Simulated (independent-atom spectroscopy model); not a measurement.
Line intensities are computed for a thin foil, without absorption or detector efficiency. Only a fixed set of main lines is modelled (Kα, Kβ; from Sc Lℓ, Lη, Lα, Lβ1-4,6,15, Lγ1-3; from Gd Mα and Mβ, which are rough), and Siegbahn partners within 80 eV are merged at their weighted mean. Lines under 0.5 % are left out. Conditions: 200 keV beam, spectrum up to 40 keV.

Question: Every element of the compound shows at least one peak. Which elements are present, and in what ratio?

```
energy (keV)  relative intensity
       2.767                 3.7
       2.957                 1.1
       3.133               100.0
       3.317                38.7
       3.335                 3.4
       3.389                 9.8
       3.430                0.72
       3.528                10.1
       3.606                 1.2
       3.718                 4.0
       3.768                89.8
       3.951                 1.8
       4.029                40.5
       4.101                16.6
       4.173                0.71
       4.302                12.0
       4.572                 5.5
       4.829                 3.5
      22.984                11.1
      23.174                20.8
      26.083                 5.7
      26.644                 1.0
      27.202                 8.5
      27.472                15.8
      30.978                 4.5
      31.704                0.90
```

In this model the signal per atom, relative to the largest, is 1.00 for the peak at 3.133, 0.898 for the peak at 3.768.

Answer: CdTe. Assignments: 2.767 Cd Lℓ, 2.957 Cd Lη, 3.133 Cd Lα1,2, 3.317 Cd Lβ1, 3.335 Te Lℓ, 3.389 Cd Lβ3,4, 3.430 Cd Lβ6, 3.528 Cd Lβ2,15, 3.606 Te Lη, 3.718 Cd Lγ1, 3.768 Te Lα1,2, 3.951 Cd Lγ2,3, 4.029 Te Lβ1, 4.101 Te Lβ3,4, 4.173 Te Lβ6, 4.302 Te Lβ2,15, 4.572 Te Lγ1, 4.829 Te Lγ2,3, 22.984 Cd Kα2, 23.174 Cd Kα1, 26.083 Cd Kβ1,3, 26.644 Cd Kβ2, 27.202 Te Kα2, 27.472 Te Kα1, 30.978 Te Kβ1,3, 31.704 Te Kβ2. Intensity over signal per atom gives Cd 100.0/1.00 ≈ 100, Te 89.8/0.898 ≈ 100, in the ratio 1 : 1.
